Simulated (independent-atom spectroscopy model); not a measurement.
Calculated for a thin film: kinematic factor at the mean atomic weight, Rutherford cross section in the laboratory frame with L'Ecuyer screening, area = atoms × cross section. Energy loss, isotope splitting and nuclear resonances are left out, resolution is ideal, and atoms about as light as the ion give no peak. Conditions: 2 MeV ⁴He ions, scattering angle 170°.

Question: Which composition gives this spectrum?

| energy (keV) | relative intensity |
| --- | --- |
| 623 | 2.3 |
| 1668 | 79.6 |
| 1834 | 100.0 |

In this model the signal per atom, relative to the largest, is 0.00769 for the peak at 623, 0.265 for the peak at 1668, 1.00 for the peak at 1834.

A. Sr₂WN
B. Sr₂W₂N₅
C. SrWN₃
D. Sr₃WN₃

Answer: D. Assignments: 623 N, 1668 Sr, 1834 W. Intensity over signal per atom gives N 2.3/0.00769 ≈ 300, Sr 79.6/0.265 ≈ 300, W 100.0/1.00 ≈ 100, in the ratio 3 : 3 : 1.
